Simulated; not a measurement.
CdCl2:
```cif
data_Cd3Cl6
_chemical_formula_sum 'Cd3 Cl6'
_space_group_name_H-M_alt 'R-3m :H'
_space_group_IT_number 166
_space_group_name_Hall '-R 3 2"'
_cell_length_a 3.90759
_cell_length_b 3.90759
_cell_length_c 20.24998
_cell_angle_alpha 90.000
_cell_angle_beta 90.000
_cell_angle_gamma 120.000
loop_
_atom_site_label
_atom_site_type_symbol
_atom_site_symmetry_multiplicity
_atom_site_Wyckoff_symbol
_atom_site_fract_x
_atom_site_fract_y
_atom_site_fract_z
_atom_site_occupancy
Cd1 Cd 3 a 0.00000 0.00000 0.00000 1
Cl1 Cl 6 c 0.00000 0.00000 0.26249 1
```
(The calculation used a cell of 3 atoms; values per cell refer to that cell.)

Relaxed at zero pressure with the unnamed program at the PBE level (PAW).

### Question
The volume is raised by 6 % and shape and atoms relax at that volume. What pressure results, and how do the axes share the change?

### Answer
-0.1 GPa; a 0.0 %, b 0.0 %, c 5.9 %; the energy rises by 0 meV/atom.

### Question
The gap sampled on the k-mesh is 3.65 eV before. And after?

### Answer
3.71 eV.

### Question
Give the new structure.

### Answer

Space group R-3m, hexagonal axes (No. 166); a = 3.9094 Å, b = 3.9094 Å, c = 21.4446 Å, α = 90.00°, β = 90.00°, γ = 120.00°

| atom | site | symmetry | x | y | z |
|---|---|---|---|---|---|
| Cd | 3a | -3m | 0.0000 | 0.0000 | 0.0000 |
| Cl | 6c | 3m | 0.0000 | 0.0000 | 0.2664 |

The phase is kept; no other phase was compared at this pressure.

The cell is a constructed one: a structure type filled with these elements; the Crystallography Open Database files this formula in space group No. 166, but the cells were not matched. Its standing as an ambient phase is unchecked. The cell was relaxed with PBE under the symmetry of its start; whether a distortion lowers the energy is not shown. The volume lies over 15 % above that of the usual cell of this phase: another minimum, or an error of the functional. A crystal of weakly bound layers computed without a dispersion correction: the cell and the soft elastic constants depend strongly on that. Spin–orbit coupling is left out wherever it is not named.

Potentials: the later of the program's two PAW sets.
